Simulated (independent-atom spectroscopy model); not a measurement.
# X-ray reflectivity of Cu / CoSi₂ / GaAs

Simulated: specular X-ray reflectivity by Parratt recursion with Névot-Croce roughness and Henke factors; no beam divergence or background; θ is the grazing angle of incidence, not 2θ. Photon energy 6930.3 eV; layers from the top.

| layer | density (g/cm³) | thickness (nm) | roughness of its top (nm) |
| --- | --- | --- | --- |
| Cu | 7.68 | 4.84 | 0.89 |
| CoSi₂ | 4.49 | 4.49 | 0.99 |
| GaAs | 5.32 | substrate | 0.45 |

(θ (°), log₁₀ R): (0.100, -0.01), (0.150, -0.01), (0.200, -0.02), (0.250, -0.02), (0.300, -0.03), (0.350, -0.08), (0.400, -0.54), (0.450, -0.78), (0.500, -0.96), (0.550, -1.13), (0.600, -1.30), (0.650, -1.48), (0.700, -1.68), (0.750, -1.90), (0.800, -2.15), (0.850, -2.42), (0.900, -2.70), (0.950, -2.99), (1.000, -3.25), (1.050, -3.45), (1.100, -3.59), (1.150, -3.69), (1.200, -3.79), (1.250, -3.90), (1.300, -4.02), (1.350, -4.13), (1.400, -4.22), (1.450, -4.29), (1.500, -4.33), (1.550, -4.38), (1.600, -4.44), (1.650, -4.53), (1.700, -4.65), (1.750, -4.81), (1.800, -5.02), (1.850, -5.28), (1.900, -5.61), (1.950, -6.00), (2.000, -6.37), (2.050, -6.43), (2.100, -6.31), (2.150, -6.23), (2.200, -6.24), (2.250, -6.32), (2.300, -6.48), (2.350, -6.73), (2.400, -7.10), (2.450, -7.71)

The reflectivity stays below one half from 0.4° on. Away from its ends the grid shows 1 minimum deeper than 0.02 in log₁₀ R, and log₁₀ R is -7.7 at 2.45°.
